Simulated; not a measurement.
## How far is this HfSnO4 from the hull?

The calculation used DFT PBE, scalar-relativistic, plane waves, PAW. All cells share a 420 eV cutoff and Γ-centred k meshes spaced at most about 0.3 Å⁻¹ (2π included). No spin polarisation.

Formation energies are uncorrected and refer to the elements' standard structures at the same level (O₂ as a molecule). The references include grey tin.

Temperature and zero-point effects are left out. These runs have no spin–orbit coupling, which can matter for Hf.

The competitors are the elements and 12 reference phases of this chemical system (from databases or known types, among them Hf3Sn, Hf5Sn3, Hf5Sn4, HfO2, HfO3, HfSn, HfSn2, Sn2O), relaxed at the same level; other known phases may be missing.

The candidate was reached from: Hf/Sn ordered on a cell of HfO2, changed on relaxing.

```xyz
6
Lattice="3.5563 0.0000 0.0000 0.0219 3.7460 0.0000 0.2699 1.0016 5.4690" Properties=species:S:1:pos:R:3 pbc="T T T"
Hf    1.9570    2.1171    2.6641
Sn    3.4585    0.2593    0.0622
O     1.9912    4.0181    1.7907
O     0.0863    2.1149    0.9769
O     3.7297    2.4346    3.6190
O     1.9539    0.9248    4.5598
```

The lowest competing mixture at this composition:

```json
{"phase": "HfO2", "space group": "P2_1/c (No. 14)", "source": "COD", "share of atoms": "0.5000", "ΔE_f (eV/atom)": "-3.461"}
{"phase": "SnO2", "space group": "P4_2/mnm (No. 136)", "source": "Materials Project", "share of atoms": "0.5000", "ΔE_f (eV/atom)": "-1.612"}
```

Question: What are the hull's energy here, the candidate's formation energy and its margin?

Answer: The hull lies at -2.537 eV/atom, the weighted sum of the last column. The candidate has -2.443 eV/atom, which is 94 meV/atom above it (93 meV/atom from unrounded values). The candidate matches no cell in the subsets of the Crystallography Open Database and the Materials Project at hand. Checks: imaginary modes on a 2×2×1 q mesh (to 65i cm⁻¹). So it is a saddle point, neither stable nor metastable.
